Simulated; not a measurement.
**What DFT gives for La2InCo2C**

```
La Co In C
1.0
    -2.13898    3.12665    4.64746
     4.27796    0.00000    0.00000
     2.13898    3.12665   -4.64746
La Co In C
2 2 1 1
Direct
  0.18923 0.68923 0.81077
  0.81077 0.31077 0.18923
  0.29332 0.00000 0.29332
  0.70668 0.00000 0.70668
  0.50000 0.50000 0.50000
  0.00000 0.00000 0.00000
```

Method: PBE, no spin polarisation; PAW, plane waves to 420 eV, 8×8×8 Γ-centred mesh, fermi-dirac occupations (width 0.1 eV), atoms fixed.

**Electronic structure.** It is a metal, with about 4 states/eV a cell as the mean within 0.25 eV of the Fermi level, mostly Co d (40 %) and La d (32 %).
**Stress.** The pressure is -1.3 GPa (compression positive), so with the atoms held at these fractions the cell would first shrink; the forces are large, so a full relaxation may end otherwise. The principal stresses -3.9, -3.9, 3.8 GPa differ, so its shape would change too.
**Contacts.** Co–C at 1.83 Å: least valence density 0.99 e/Å³ and ELF 0.40 there. In–Co at 2.50 Å: least valence density 0.39 e/Å³ and ELF 0.28 there. La–C at 2.77 Å: least valence density 0.23 e/Å³ and ELF 0.15 there. These are pseudo-fields; inside the PAW spheres they differ from the all-electron ones.
**Forces.** The largest is on Co4 (and as large on other atoms): 1.72 eV/Å, components (0.00, 1.72, 0.00). It makes 0° with the line to a nearest neighbour, C6 at 1.83 Å, pointing towards it.
Relaxing would lower it.

Origin: a known structure type with other elements, at an estimated volume, so it need not be a known compound. Caveats: no spin polarisation, so a magnetic state may lie lower; atoms or cell far from equilibrium; f levels without a U or exact exchange are poorly placed.

Time and hardware: the run behind this (6 atoms in its input) took 1.7 min of wall time on one thread (processor not recorded). The program was a development build.
